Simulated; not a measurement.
**Question.** Each is relaxed and computed with DFT-r²SCAN with PAW potentials. Which is the only metal?
A. MgO, rock salt
B. TiO2, anatase
C. SiC, 6H polytype
D. TiC, rock salt

**Answer.** D, TiC, rock salt. TiC: metal; TiO2: gap 2.53 eV (indirect); SiC: gap 2.38 eV (indirect); MgO: gap 5.68 eV (direct). 6H is a common polytype of SiC at ambient conditions; anatase is metastable against rutile. All cells were relaxed under the symmetry of their starts (and spin orders); stability against distortions was not tested throughout. Rows with no word on spin ran without spin polarisation.

Potentials: the earlier of the program's two PAW sets. The files were generated under PBE; for other functionals the program regenerates the frozen cores, and for LDA and PBEsol the local potential too.
